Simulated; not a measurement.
SiNF:
```
CELL_PARAMETERS angstrom
      2.88227     0.00000     0.00000
      0.00000     4.78704     0.00000
      0.00000     0.00000     4.81069
ATOMIC_POSITIONS crystal
  Si 0.00000 0.38750 0.99137
  N  0.50000 0.48252 0.82399
  F  0.00000 0.05720 0.01797
  Si 0.50000 0.61250 0.49137
  N  0.00000 0.51748 0.32399
  F  0.50000 0.94280 0.51797
```

Cartesian axes are those of the cell as given.

### Question
Give the high-frequency dielectric tensor and the Born effective charge tensors of the independent atoms from DFPT, plane-wave PAW LDA.

### Answer

ε∞:
```
3.27  0.00  0.00
0.00  2.58  0.00
0.00  0.00  3.19
```
Z* of atom 1 (Si), rows: field, columns: displacement, in e:
```
3.55  0.00  0.00
0.00  2.60  0.14
0.00  0.17  3.48
```
Z* of atom 2 (N), rows: field, columns: displacement, in e:
```
-2.79   0.00   0.00
 0.00  -1.17   0.35
 0.00   0.39  -2.74
```
Z* of atom 3 (F), rows: field, columns: displacement, in e:
```
-0.76   0.00   0.00
 0.00  -1.43   0.04
 0.00   0.04  -0.74
```

Space group Pmn2_1. The start of the workflow was typed in or built on a structure type; neither database checked (COD, Materials Project) lists it. Its standing as an ambient phase is unchecked. The cell was relaxed with LDA under the symmetry of its start; its stability against distortions is not shown here. The volume moved by -42 % from the start of the relaxation. A crystal of weakly bound layers computed without a dispersion correction: the cell and the soft elastic constants depend strongly on that.

Potentials: the earlier of the program's two PAW sets. The files were generated under PBE; for other functionals the program regenerates the frozen cores, and for LDA and PBEsol the local potential too.
